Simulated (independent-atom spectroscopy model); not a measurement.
# Neutron scattering length density of MgNi₃C

Material: MgNi₃C, density 6.383 g/cm³ (from a cell in the Crystallography Open Database). Calculated from tabulated bound coherent scattering lengths (real part) and cross sections, with absorption scaled as 1/v; nuclear scattering only.

Wavelength 2.5 Å.

| Item | Value |
| --- | --- |
| Scattering length density | 7.77 × 10⁻⁶ Å⁻² |
| Critical q | 0.0198 Å⁻¹ |
| Absorption coefficient | 0.341 cm⁻¹ |
| Incoherent coefficient | 0.284 cm⁻¹ |
| N × coherent cross section (no crystal structure) | 0.888 cm⁻¹ |
| 1/e length, absorption and incoherent | 16.0 mm |
| X-ray scattering length density at Cu Kα (rₑNΣf₁, Henke) | 47.5 × 10⁻⁶ Å⁻² |
